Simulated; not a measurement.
## Is this LaTe4 stable against decomposition?

The calculation used DFT PBE, scalar-relativistic, plane waves, PAW. Settings: cutoff 420 eV, Γ-centred meshes spaced at most about 0.3 Å⁻¹, and about 0.25 Å⁻¹ or finer for metals (2π included), Gaussian smearing. No spin polarisation.

Formation energies are uncorrected and refer to the elements' standard structures at the same level.

Temperature and zero-point effects are left out. No dispersion correction is applied, so the spacing and binding between layers, chains or molecules are poorly described (LaTe3 Cmcm). These runs have no spin–orbit coupling, which can matter for Te. In LaTe4 P-43m an odd number of electrons in the primitive cell allows no gap without spin; a larger cell or a magnetic state could open one. The reference form of Te is held partly by dispersion forces, which this level lacks.

The competitors are the elements and 5 reference phases of this chemical system (from databases or known types: La2Te3, La3Te4, LaTe, LaTe2, LaTe3), relaxed at the same level; other known phases may be missing.

The candidate was reached from: SnI4 type (P-43m).

```
La Te
1.0
     5.80246    0.00000    0.00000
     0.00000    5.80246    0.00000
     0.00000    0.00000    5.80246
La Te
1 4
Direct
  0.00000 0.00000 0.00000
  0.30515 0.30515 0.30515
  0.69485 0.69485 0.30515
  0.30515 0.69485 0.69485
  0.69485 0.30515 0.69485
```

**Question.** Is it stable, and against what?

**Answer.** Not stable. Its formation energy is -0.001 eV/atom. The lowest competing mixture at this composition is this:

```csv
phase,space group,source,share of atoms,ΔE_f (eV/atom)
Te,-,element,0.2000,0.000
LaTe3,Cmcm (No. 63),Materials Project,0.8000,-1.085
```

The mixture lies at -0.868 eV/atom, and the candidate lies 0.87 eV/atom above it. The candidate matches no cell in the subsets of the Crystallography Open Database and the Materials Project at hand. The margin is far too high for a likely synthesis.
